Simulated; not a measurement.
Y:
```yaml
crystal:
  lattice:
    - [0.00000, 3.41532, 3.41532]
    - [3.41532, 0.00000, 3.41532]
    - [3.41532, 3.41532, 0.00000]
  atoms:
    - { symbol: Y, position: [0.00000, 0.00000, 0.00000] }
    - { symbol: Y, position: [0.25000, 0.25000, 0.25000] }
```

Relaxed with PBEsol. Special points in fractions of this cell's reciprocal vectors: Γ (0.000, 0.000, 0.000); X (0.500, 0.000, 0.500); U (0.625, 0.250, 0.625); K (0.375, 0.375, 0.750); L (0.500, 0.500, 0.500); W (0.500, 0.250, 0.750).

Q: List the band energies nearest the Fermi level at these points for plane-wave PAW PBEsol.

A: In eV from the Fermi level; about four levels below and three above (degenerate sets whole), none deeper than 8.9 eV; points with the same levels are listed once.

```csv
k,below,above
Γ,-3.70 -0.12 -0.12,0.52 0.52 0.52
X,-1.12 -1.12,0.11 0.11 0.62 0.62
U,-1.22 -0.87 -0.28,0.19 0.33 1.46
L,-1.62 -0.70 -0.11 -0.11,0.51 0.51 0.75
W,-1.10 -1.10,0.04 0.04 1.08 1.08
```

Space group Fd-3m (diamond). The start of the workflow was typed in or built on a structure type; neither database checked (COD, Materials Project) lists it. It is not the phase usual at ambient conditions (space group No. 194). The cell was relaxed with PBEsol under the symmetry of its start. At this level the phase is mechanically unstable. No spin polarisation was allowed. The volume moved by -24 % from the start of the relaxation. Spin–orbit coupling is left out wherever it is not named.

Potentials: the earlier of the program's two PAW sets. The files were generated under PBE; for other functionals the program regenerates the frozen cores, and for LDA and PBEsol the local potential too.
